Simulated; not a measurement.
Question: TiCu in space group P4/nmm (No. 129; Ti on 2c, Cu on 2c) is relaxed with the unnamed program at the r²SCAN level (PAW). What lattice parameters of the conventional cell result?

Answer: a = 3.101 Å, c = 5.866 Å.

Question: Give the free coordinates with the occupied sites.

Answer: In one choice of origin and axes:

```csv
atom,site,symmetry,x,y,z
Ti,2c,4mm,0.0000,0.5000,0.3542
Cu,2c,4mm,0.5000,0.0000,0.1094
```

The first step of the workflow began from a Materials Project structure, measured or hypothetical; the Crystallography Open Database files this formula in space group No. 129, but the cells were not matched. Its standing as an ambient phase is unchecked. The cell was relaxed with r²SCAN under the symmetry of its start; its stability against distortions is not shown here. The run is not spin-polarised. Axis ratios of metals converge slowly with the k-mesh, so a and c are less sure than the volume.

Potentials: the later of the program's two PAW sets.
